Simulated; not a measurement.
The relaxed structure here is a generated cell of TaP: the first start was made by placing the elements on the sites of a structure type, and the end was not matched to a known phase here, so it may be hypothetical.

A relaxed structure of TaP. Space group Pm-3m (No. 221), CsCl type. The numbers are results of PBE (plane waves to 420 eV, PAW, scalar-relativistic), not measurements.

```xyz
2
Lattice="3.1073 0.0000 0.0000 0.0000 3.1073 0.0000 0.0000 0.0000 3.1073" Properties=species:S:1:pos:R:3 pbc="T T T"
P      0.0000     0.0000     0.0000
Ta     1.5536     1.5536     1.5536
```

For TaP, the volume per atom is 15.00 Å³, the band gap is zero (metallic) and the density of states at the Fermi level comes out as about 0.35 states/eV/atom (0.05 eV Fermi–Dirac broadening, 15×15×15 k-mesh). The shortest distances is P–Ta 2.69 Å; P–P 3.11 Å; Ta–Ta 3.11 Å and the k-mesh is 15×15×15.

Band energies at high-symmetry points (eV from the Fermi level; labels of this space group; no spin-orbit coupling), from −5 eV up to 2.1 eV:

| point | energies |
|---|---|
| Γ | -3.37 -3.37 -0.12 -0.12 -0.12 |
| X | -2.47 -2.47 -2.05 |
| M | -4.89 -4.89 -3.42 0.02 0.02 1.60 |
| R | – |

No spin polarisation in the result.

The run could not lose the symmetry of its start: the end is stationary, and may be a saddle point rather than a minimum.
